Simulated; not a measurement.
Polymorphs of Ag, each relaxed with PBEsol in a plane-wave PAW code:

A: cubic Laves type (C15, Ag on all sites; Fd-3m), 6 atoms in the primitive cell, a = 7.5415 Å, b = 7.5415 Å, c = 7.5415 Å, α = 90.00°, β = 90.00°, γ = 90.00°

B: bcc (W type) (Im-3m), a = b = c = 3.225 Å, α = β = γ = 90.00°

C: simple hexagonal (P6/mmm), a = b = 2.7799 Å, c = 2.7043 Å, α = β = 90.00°, γ = 120.00°

D: diamond (Fd-3m), a = b = c = 6.040 Å, α = β = γ = 90.00°

E: β-Sn type (I4_1/amd), a = b = 5.198 Å, c = 2.724 Å, α = β = γ = 90.00°

F: P6/mmm, 7 atoms in the cell, a = 5.2630 Å, b = 5.2630 Å, c = 5.1383 Å, α = 90.00°, β = 90.00°, γ = 120.00°

Q: Put the candidates in order of energy per atom at 0 K, lowest first, for PBEsol.

A: B (+0 meV/atom), F (+113 meV/atom), A (+139 meV/atom), C (+179 meV/atom), E (+245 meV/atom), D (+944 meV/atom)

Typed or built starts, not in the databases checked: A; C; D; E; F. Not the usual ambient phase: A; B; C; D; E; F. Unstable at this level: A; B; C; D; F. All cells were relaxed under the symmetry of their starts (and spin orders); stability against distortions was not tested throughout. Rows with no word on spin ran without spin polarisation. Scalar-relativistic: spin–orbit coupling is off unless named, which matters more the heavier the elements.

Energies hold the estimated change up to a 700 eV cutoff; steps of a few meV lie near the error of the meshes.

Potentials: the later of the program's two PAW sets.
